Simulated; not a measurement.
hypothetical C (space group Pm-3n)

```
C
1.0
    3.87676     0.00000     0.00000
    0.00000     3.87676     0.00000
    0.00000     0.00000     3.87676
C
8
Cartesian
  0.96919   0.00000   1.93838
  2.90757   0.00000   1.93838
  0.00000   1.93838   0.96919
  0.00000   1.93838   2.90757
  1.93838   0.96919   0.00000
  1.93838   2.90757   0.00000
  0.00000   0.00000   0.00000
  1.93838   1.93838   1.93838
```

The slice is a {100} plane (indices of the conventional cell) through the point (0.500, 0.500, 0.500) (fractional), spanned by u = [100] and v = [010] in vectors of this cell: u (3.88 Å) and v (3.88 Å, at 90° to u). It covers one period; positions are fractions (u, v).

Computed with PBE (plane waves to 420 eV, PAW, scalar-relativistic). k mesh 12×12×12. Near the nuclei the fields are pseudised (PAW); where an atom keeps semicore shells as valence, they peak there. C was placed on the given prototype; in this space group it isn't among the measured cells at hand, so it is a hypothetical phase, unless it forms under other conditions; the measured ambient cells at hand have space group No. 194 or 225 or 227. C was relaxed with its symmetry unable to fall.

**Question.** What is the valence density on the shortest C–C line in this plane (1.94 Å), at its midpoint?

**Answer.** 0.65 e/Å³.

**Question.** What is the ELF at the midpoint of the shortest C–C line in this plane (1.94 Å)?

**Answer.** 0.60.

**Question.** Predict the map of the electrostatic potential energy of an electron, from the cell's mean on the slice.

**Answer.** 
```
|xxxxxxxxxx116688887755443344557788886611xxxxxxxx|
|xxxxxxxxxx337788887766555555667788887733xxxxxxxx|
|xxxxxxxx0066889999887777667777889999886600xxxxxx|
|xxxxxx00557799999999998888889999999999775500xxxx|
|111133557788889999999999999999999999888877553311|
|666666666666667777889999999999887777666666666666|
|887766553311111133668899999988663311111133556677|
|88774400xxxxxxxxxx00557788775500xxxxxxxxxx004477|
|665500xxxxxxxxxxxxxx0055665500xxxxxxxxxxxxxx0055|
|5533xxxxxxxxxxxxxxxxxx225522xxxxxxxxxxxxxxxxxx33|
|3300xxxxxxxxxxxxxxxxxx003300xxxxxxxxxxxxxxxxxx00|
|3300xxxxxxxxxxxxxxxxxx003300xxxxxxxxxxxxxxxxxx00|
|3300xxxxxxxxxxxxxxxxxx003300xxxxxxxxxxxxxxxxxx00|
|5533xxxxxxxxxxxxxxxxxx225522xxxxxxxxxxxxxxxxxx33|
|665500xxxxxxxxxxxxxx0055665500xxxxxxxxxxxxxx0055|
|88774400xxxxxxxxxx00557788775500xxxxxxxxxx004477|
|887766553311111133668899999988663311111133556677|
|666666666666667777889999999999887777666666666666|
|111133557788889999999999999999999999888877553311|
|xxxxxx00557799999999998888889999999999775500xxxx|
|xxxxxxxx0066889999887777667777889999886600xxxxxx|
|xxxxxxxxxx337788887766555555667788887733xxxxxxxx|
|xxxxxxxxxx116688887755443344557788886611xxxxxxxx|
|xxxxxxxxxx116688886655333333556688886611xxxxxxxx|
```
Scale: ten equal steps from 2.22 (start of '0') to 10.11 (end of '9'), in the order '0123456789'. Values: electrostatic potential energy of an electron, from the cell's mean, in eV. The map has 24 points along u (two characters each, u = 0 at the left) and 24 along v (v = 0 in the bottom row). Points within 0.8 Å of a nucleus are blanked (x), as the pseudised field means little there. The zero, the cell's mean, hangs on the PAW cores.
